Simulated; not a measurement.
BaF₂ (P6_3/mmc), relaxed and computed with several functionals (plane waves, PAW).

| functional | a (Å) | c (Å) | V (Å³/atom) | gap (eV) | B₀ by P(V) fit (GPa) |
|---|---|---|---|---|---|
| PBEsol | 4.358 | 5.996 | 16.43 | 5.98 | 54.4 |
| LDA | 4.311 | 5.790 | 15.53 | 5.89 | 71.1 |
| r²SCAN | 4.403 | 6.008 | 16.81 | 6.65 | 57.3 |
| HSE06 | (withheld) | (withheld) | (withheld) | (withheld) | (withheld) |

Q: Complete the blanks.

A: 
- HSE06, a (Å): 4.391
- HSE06, c (Å): 6.181
- HSE06, V (Å³/atom): 17.20
- HSE06, gap (eV): 8.18
- HSE06, B₀ by P(V) fit (GPa): 46.6

Not the usual ambient phase: BaF2, P6_3/mmc (Ba on 2c, F on 2a, F on 2d). All cells were relaxed under the symmetry of their starts (and spin orders); stability against distortions was not tested throughout. Spin–orbit coupling is left out wherever it is not named.

Potentials: the later of the program's two PAW sets.

The program is a plane-wave DFT code.
